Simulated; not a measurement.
A starting guess for Al2W:

```yaml
crystal:
  lattice:
    - [0.00000, 4.12910, 4.54490]
    - [2.43460, 0.00000, 4.54490]
    - [2.43460, 4.12910, 0.00000]
  atoms:
    - { symbol: Al, position: [0.07906, 0.42094, 0.07906] }
    - { symbol: Al, position: [0.42094, 0.07906, 0.42094] }
    - { symbol: Al, position: [0.17094, 0.82906, 0.17094] }
    - { symbol: Al, position: [0.82906, 0.17094, 0.82906] }
    - { symbol: W, position: [0.75000, 0.75000, 0.75000] }
    - { symbol: W, position: [0.50000, 0.50000, 0.50000] }
```

Problem. What pressure and largest force component does r²SCAN in a plane-wave PAW code find here?

Solution. -0.9 GPa and 0.38 eV/Å.

Problem. Cell and atoms are relaxed under the start's symmetry. What changes?

Solution. The volume shrinks by 0.5 % and the energy changes by -14 meV/atom; space group Fddd. Structure at the end of this first relaxation, on a 9×9×9 k-mesh:
```yaml
crystal:
  lattice:
    - [0.00000, 4.14347, 4.45006]
    - [2.46494, 0.00000, 4.45006]
    - [2.46494, 4.14347, 0.00000]
  atoms:
    - { symbol: Al, position: [0.08309, 0.41691, 0.08309] }
    - { symbol: Al, position: [0.41691, 0.08309, 0.41691] }
    - { symbol: Al, position: [0.16691, 0.83309, 0.16691] }
    - { symbol: Al, position: [0.83309, 0.16691, 0.83309] }
    - { symbol: W, position: [0.75000, 0.75000, 0.75000] }
    - { symbol: W, position: [0.50000, 0.50000, 0.50000] }
```

The start of the workflow was typed in or built on a structure type; neither database checked (COD, Materials Project) lists it. Whether it is the stable phase at ambient conditions was not checked. The cell was relaxed with r²SCAN under the symmetry of its start; whether a distortion lowers the energy is not shown. The run is not spin-polarised. Spin–orbit coupling is left out wherever it is not named.

Potentials: the later of the program's two PAW sets.
